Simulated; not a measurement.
A: K3AuO (anti-perovskite), a = 5.224 Å, b = 5.224 Å, c = 5.224 Å, α = 90.00°, β = 90.00°, γ = 90.00°
B: SnTe (rock salt), a = 6.3702 Å, b = 6.3702 Å, c = 6.3702 Å, α = 90.00°, β = 90.00°, γ = 90.00°
C: CsCl (CsCl type), a = 4.1403 Å, b = 4.1403 Å, c = 4.1403 Å, α = 90.00°, β = 90.00°, γ = 90.00°

Scan: energy against volume (even scaling of the relaxed cell, symmetry kept). One method and one kind of scan serve all of them; meshes and ranges differ. All were relaxed with their symmetry unable to fall. K3AuO is run without spin polarisation and with no Hubbard U. Spin-orbit coupling is left out.

Q: Order them by bulk modulus (fitted) (lowest first) at the level r2SCAN (plane waves to 500 eV, PAW, scalar-relativistic).

A: C (18.3 GPa), A (21.8 GPa), B (44.1 GPa)

(A scan under strain: stresses follow from slopes of the energy per volume, elastic moduli from its curvatures.)
